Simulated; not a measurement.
An input:

Input:
```yaml
crystal:
  lattice:
    - [0.0, 2.2509183003, 2.2509183003]
    - [2.2509183003, 0.0, 2.2509183003]
    - [2.2509183003, 2.2509183003, 0.0]
  atoms:
    - { symbol: Hf, position: [0.0, 0.0, 0.0] }
    - { symbol: N, position: [0.5, 0.5, 0.5] }
kpoints:
  mp_grid: { grid: [16, 16, 16] }
  band_path:
    path:
      - [[0.0, 0.0, 0.0], [0.5, 0.0, 0.5], [0.625, 0.25, 0.625]]  # Γ-X-U
      - [[0.375, 0.375, 0.75], [0.0, 0.0, 0.0], [0.5, 0.5, 0.5], [0.5, 0.25, 0.75], [0.5, 0.0, 0.5]]  # K-Γ-L-W-X
    npoints: 18
basis: { xc_grid: 2 }
hamiltonian:
  xc: pbesol
  pseudopotentials: { paw: { folder: ./paw }, kind: paw }
scf:
  n_extra_bands: 8
  convergence: { dr2_threshold: 0.0000000001 }
  occupations: { method: gaussian, width: 0.05 }
checkpoint: { write: metal.run }
output:
  forces: true
  stress: true
  eigenvalues: true
  cutoff_correction: 700 eV
  dos:
    e_range: [-15.0, 12.0]
    de: 0.05
    nscf_kmesh: { grid: [24, 24, 24] }
    projected: { site_lists: { cell: [Hf, N] } }
```

Task: How many symmetry operations and irreducible k-points will the run report?

Result: 48 operations, 145 of 4096 k-points.

Task: With a cutoff of 420 eV, how many plane waves at Γ?

Result: 459.

It took roughly 19 core-seconds on shared server cores.

Space group Fm-3m (rock salt). Symmetry was held in the PBEsol relaxation; of distortions, only those at the zone centre were tested. The run is not spin-polarised. With an odd number of electrons in the cell and no spin polarisation, the count alone makes it a metal. Scalar-relativistic: spin–orbit coupling is off unless named, which matters more the heavier the elements.

Potentials: the earlier of the program's two PAW sets. The files were generated under PBE; for other functionals the program regenerates the frozen cores, and for LDA and PBEsol the local potential too.

The program is a plane-wave DFT code.
